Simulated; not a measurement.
YN (rock salt, Fm-3m) at seven volumes, DFT-LDA with PAW potentials, scaled uniformly. One row is withheld.

```csv
V (Å³/atom),P (GPa)
12.737,20.91
13.157,12.83
13.577,5.92
13.997,0.00
14.417,?
14.837,-9.40
15.257,-13.12
```

Task: Fit the shown pressures and predict the withheld one.

Result: P = (3/2)B₀(x^(7/2) − x^(5/2))[1 + (3/4)(B′ − 4)(x − 1)] with x = (V₀/V)^(2/3). Least squares on the six rows gives V₀ = 13.997 Å³/atom, B₀ = 182 GPa, B′ = 4.16. At V = 14.417, x = 0.9805 and P = -5.06 GPa. The run itself gave -5.07 GPa.

The LDA relaxation kept the symmetry of its start. No spin polarisation was allowed.

Potentials: the earlier of the program's two PAW sets. The files were generated under PBE; for other functionals the program regenerates the frozen cores, and for LDA and PBEsol the local potential too.
